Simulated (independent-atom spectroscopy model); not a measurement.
**X-ray reflectivity of TiN / NiO / SiC**

Model calculation of the specular X-ray reflectivity by Parratt recursion with Névot-Croce roughness and Henke factors; no beam divergence or background; θ is the grazing angle of incidence, not 2θ. Photon energy 17479.3 eV; layers from the top.

```
layer  density (g/cm³)  thickness (nm)  roughness of its top (nm)
  TiN             5.17            1.82                       0.61
  NiO             5.94            5.66                       0.61
  SiC             3.21       substrate                       0.97
```

```tsv
θ (°)	log₁₀ R
0.1	-0.02
0.15	-0.38
0.2	-0.93
0.25	-1.68
0.3	-2.70
0.35	-3.08
0.4	-2.99
0.45	-3.22
0.5	-3.70
0.55	-4.35
0.6	-4.50
0.65	-4.47
0.7	-4.63
0.75	-4.93
0.8	-5.22
0.85	-5.39
0.9	-5.51
0.95	-5.68
1	-5.91
1.05	-6.16
1.1	-6.40
1.15	-6.64
1.2	-6.89
1.25	-7.17
1.3	-7.46
1.35	-7.77
1.4	-8.08
1.45	-8.41
1.5	-8.74
```

The reflectivity stays below one half from 0.15° on. Away from its ends the grid shows 2 minima deeper than 0.02 in log₁₀ R, and log₁₀ R is -8.7 at 1.5°.
